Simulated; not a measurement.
The relaxed structure here is a generated cell of SiW: the first start was made by placing the elements on the sites of a structure type, and the end was not matched to a known phase here, so it may be hypothetical.

The end point of a relaxation of SiW. The numbers are results of r2SCAN (plane waves to 500 eV, PAW, scalar-relativistic), not measurements.

```cif
data_Si2W2
_chemical_formula_sum 'W2 Si2'
_space_group_name_H-M_alt 'P 1'
_space_group_IT_number 1
_cell_length_a 5.84239
_cell_length_b 5.84239
_cell_length_c 5.84239
_cell_angle_alpha 146.706
_cell_angle_beta 146.706
_cell_angle_gamma 47.800
loop_
_space_group_symop_operation_xyz
  'x, y, z'
loop_
_atom_site_label
_atom_site_type_symbol
_atom_site_fract_x
_atom_site_fract_y
_atom_site_fract_z
_atom_site_occupancy
W1 W 0.99569 0.99569 0.00000 1
W2 W 0.74569 0.24569 0.50000 1
Si1 Si 0.42031 0.42031 0.00000 1
Si2 Si 0.17031 0.67031 0.50000 1
```

Task: Find the space group and the Wyckoff positions (tolerance 0.01 Å). If the group is polar, the origin along its axis is free, and any common shift of the coordinates along it is equally right.

Result: Space group I4₁md (No. 109); a = b = 3.3474 Å, c = 10.6829 Å, α = β = γ = 90.00°

```tsv
atom	site	symmetry	x	y	z
W	4a	2mm.	0.0000	0.0000	0.7457
Si	4a	2mm.	0.0000	0.0000	0.1703
```

Task: Give the shortest distances between elements (the closest pairs, up to four, under 3.6 Å).

Result: Si–W 2.50 Å; W–W 3.15 Å; Si–Si 3.15 Å.

The volume per atom is 14.96 Å³ and the band gap is zero (metallic). The density of states at the Fermi level comes out as about 0.14 states/eV/atom (0.05 eV Fermi–Dirac broadening, 19×19×19 k-mesh).

The run was made without spin polarisation, so magnetic order was not tested.

The run could not lose the symmetry of its start, so the end can be a saddle point.
